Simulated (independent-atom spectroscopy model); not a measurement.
X-ray reflectivity of CoSi₂ / GaAs

Simulated: specular X-ray reflectivity by Parratt recursion with Névot-Croce roughness and Henke factors; no beam divergence or background; θ is the grazing angle of incidence, not 2θ. Photon energy 8047.8 eV; layers from the top.

| layer | density (g/cm³) | thickness (nm) | roughness of its top (nm) |
| --- | --- | --- | --- |
| CoSi₂ | 4.7 | 49.8 | 0.88 |
| GaAs | 5.32 | substrate | 0.78 |

(θ (°), log₁₀ R): (0.070, -0.02), (0.090, -0.02), (0.110, -0.03), (0.130, -0.03), (0.150, -0.04), (0.170, -0.05), (0.190, -0.06), (0.210, -0.07), (0.230, -0.08), (0.250, -0.10), (0.270, -0.14), (0.290, -0.22), (0.310, -0.46), (0.330, -0.80), (0.350, -0.99), (0.370, -1.23), (0.390, -1.33), (0.410, -1.51), (0.430, -1.67), (0.450, -1.72), (0.470, -1.86), (0.490, -2.02), (0.510, -2.07), (0.530, -2.13), (0.550, -2.28), (0.570, -2.39), (0.590, -2.41), (0.610, -2.49), (0.630, -2.64), (0.650, -2.72), (0.670, -2.73), (0.690, -2.81), (0.710, -2.95), (0.730, -3.02), (0.750, -3.02), (0.770, -3.09), (0.790, -3.23), (0.810, -3.30), (0.830, -3.30), (0.850, -3.36), (0.870, -3.50), (0.890, -3.58), (0.910, -3.57), (0.930, -3.61), (0.950, -3.74), (0.970, -3.85), (0.990, -3.85), (1.010, -3.87), (1.030, -3.98), (1.050, -4.11)

The reflectivity stays below one half from 0.31° on. Away from its ends the grid shows no minima deeper than 0.02 in log₁₀ R, and log₁₀ R is -4.1 at 1.05°.
